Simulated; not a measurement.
InN:
```
CELL_PARAMETERS angstrom
      0.00000     2.31921     2.31921
      2.31921     0.00000     2.31921
      2.31921     2.31921     0.00000
ATOMIC_POSITIONS crystal
  In 0.00000 0.00000 0.00000
  N  0.50000 0.50000 0.50000
```

Relaxed with HSE06. Special points in fractions of this cell's reciprocal vectors: Γ (0.000, 0.000, 0.000); X (0.500, 0.000, 0.500); U (0.625, 0.250, 0.625); K (0.375, 0.375, 0.750); L (0.500, 0.500, 0.500); W (0.500, 0.250, 0.750).

**Question.** List the band energies nearest the valence-band maximum at these points for HSE06 in a plane-wave PAW code.

**Answer.** In eV from the valence-band maximum; about four levels below and three above (degenerate sets whole), none deeper than 8.9 eV; … stands for higher levels left out; points with the same levels are listed once.

```csv
k,below,above
Γ,-0.89 -0.89 -0.89,1.05 13.64 …
X,-6.31 -2.86 -2.86,1.79 8.97 …
U,-5.37 -4.95 -1.87,4.20 8.88 …
L,-7.23 0.00 0.00,4.26 9.48 …
W,-4.65 -4.65 -3.84,5.84 …
```

Space group Fm-3m (rock salt). This is a known high-pressure phase of the composition, computed here at zero pressure and temperature. Symmetry was held in the HSE06 relaxation; whether a distortion lowers the energy is not shown. The hybrid was solved on a coarse mesh, the path and, where they were found, the r²SCAN edge points; its band edges are the extreme levels among these. Spin–orbit coupling is left out wherever it is not named.

Potentials: the later of the program's two PAW sets.
